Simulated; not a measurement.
# Relaxing NaFeO2-type KAcS2

The computed numbers are results of PBE, scalar-relativistic (no spin polarisation) in a plane-wave PAW code at 600 eV, 6×6×6 k-mesh, Gaussian smearing of 0.05 eV; PAW files: the program's generated set soft_2.

The cell came from substitution into a structure type; whether the compound takes it is for experiment to say.

The start:

```
K Ac S
1.0
     2.32564    1.34271    8.44296
    -2.32564    1.34271    8.44296
     0.00000   -2.68542    8.44296
K Ac S
1 1 2
Direct
  0.50000 0.50000 0.50000
  0.00000 0.00000 0.00000
  0.26670 0.26670 0.26670
  0.73330 0.73330 0.73330
```

The first steps of the search for zero pressure:

```tsv
run	level	k-mesh	kind	V (Å³/atom)	P (GPa)	gap on the mesh (eV)
1	PBE	6×6×6	fixed cell	39.55	-5.2	2.57
```

(1) At which volume does PBE reach zero pressure?

Answer:

(1) 31.59 Å³/atom, about 20.1 % under the start.

The steps that followed:

```tsv
run	level	k-mesh	kind	V (Å³/atom)	P (GPa)	E − E(final) (meV/atom)	gap on the mesh (eV)
2	PBE	6×6×6	shape and atoms relaxed, volume fixed	39.55	-4.5	–	2.51
3	PBE	6×6×6	shape and atoms relaxed, volume fixed	38.37	-4.1	–	2.64
4	PBE	6×6×6	shape and atoms relaxed, volume fixed	36.45	-3.4	–	2.89
5	PBE	6×6×6	shape and atoms relaxed, volume fixed	34.63	-2.4	–	2.99
6	PBE	6×6×6	shape and atoms relaxed, volume fixed	32.90	-1.2	–	2.94
7	PBE	6×6×6	shape and atoms relaxed, volume fixed	31.57	0.0	–	2.89
8	PBE	6×6×6	shape and atoms relaxed, volume fixed	31.57	0.0	0.0	2.89
9	PBE	6×6×6	shape and atoms relaxed, volume fixed	31.69	-0.1	0.0	2.90
10	PBE	6×6×6	shape and atoms relaxed, volume fixed	31.59	0.0	0.0	2.89
```

Cell and atoms are those of this level's equilibrium.

The final structure (symmetry read at 0.01 Å). It takes space group R-3m (No. 166, trigonal). The conventional cell has a = 4.435 Å, b = 4.435 Å, c = 22.252 Å, α = 90.00°, β = 90.00°, γ = 120.00°. K (site symmetry -3m) has 6 S at 3.33 Å as nearest neighbours. Ac (site symmetry -3m) is surrounded by 6 S at 3.01 Å. S (site symmetry 3m) is surrounded by 3 Ac at 3.01 Å and 3 K at 3.33 Å. (Shells end 15 % past the nearest neighbour.)

```
atom  site  symmetry       x       y       z
   K    3b       -3m  0.6667  0.3333  0.8333
  Ac    3a       -3m  0.0000  0.0000  0.0000
   S    6c        3m  0.3333  0.6667  0.9288
```

At the final geometry the gap, band path included, is 2.89 eV. The equation of state gives B0 = 33 GPa and B0′ = 4.6. Against the elements' standard states, run alike and uncorrected, the formation energy is -1.91 eV/atom. The runs in the table took roughly 10 core-minutes.

**Reading the result.**

Formal charges K⁺, Ac³⁺, S²⁻ balance and leave closed shells on every ion, so a band insulator is expected, and the gap is 2.89 eV.

Shannon's ionic radii give a check on the bond lengths: K⁺ with 6 neighbours 1.38 Å + S²⁻ 1.84 Å = 3.22 Å against a computed mean of 3.33 Å; Ac³⁺ with 6 neighbours 1.12 Å + S²⁻ 1.84 Å = 2.96 Å against a computed mean of 3.01 Å. The largest miss is 3 %; bonds longer than the sum point to crowding of the anions, a structure that doesn't suit these ions, or a functional that overestimates volumes.

Bader charges against formal ones: K +0.80 (+1), Ac +1.99 (+3), S −1.40 (−2). The cations give up 70 % of the formal charge; Bader charges stay under formal ones because the anions' density reaches into the cations' basins.

Semilocal functionals underestimate band gaps, commonly by a third or more. For elements this heavy, spin–orbit coupling would shift levels and gaps; it isn't included here.
